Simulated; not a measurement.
Cs3Sb:
```xyz
4
Lattice="0.0000 4.6097 4.6097 4.6097 0.0000 4.6097 4.6097 4.6097 0.0000" Properties=species:S:1:pos:R:3 pbc="T T T"
Cs     6.9146     6.9146     6.9146
Cs     2.3049     2.3049     2.3049
Cs     4.6097     4.6097     4.6097
Sb     0.0000     0.0000     0.0000
```

Relaxed with r²SCAN. Special points in fractions of this cell's reciprocal vectors: Γ (0.000, 0.000, 0.000); X (0.500, 0.000, 0.500); U (0.625, 0.250, 0.625); K (0.375, 0.375, 0.750); L (0.500, 0.500, 0.500); W (0.500, 0.250, 0.750).

Task: List the band energies nearest the valence-band maximum at these points for plane-wave PAW r²SCAN.

Result: In eV from the valence-band maximum; about four levels below and three above (degenerate sets whole), none deeper than 8.9 eV; points with the same levels are listed once.

```json
[
 {"k": "Γ", "below": "-7.41 -0.40 -0.40 -0.40", "above": "1.28 1.42 1.42"},
 {"k": "X", "below": "-7.16 -0.77 0.00 0.00", "above": "1.51 1.85 2.87"},
 {"k": "U", "below": "-7.15 -0.60 -0.28 -0.20", "above": "1.99 2.06 2.80"},
 {"k": "L", "below": "-7.18 -0.71 -0.46 -0.46", "above": "2.71 2.93 2.93"},
 {"k": "W", "below": "-7.15 -0.46 -0.46 -0.18", "above": "2.06 2.44 2.44"}
]
```

Space group Fm-3m. The first step of the workflow began from a Materials Project structure, measured or hypothetical; the Crystallography Open Database copy checked does not list it. Whether it is the stable phase at ambient conditions was not checked. Symmetry was held in the r²SCAN relaxation; whether a distortion lowers the energy is not shown. Scalar-relativistic: spin–orbit coupling is off unless named, which matters more the heavier the elements.

Potentials: the later of the program's two PAW sets.
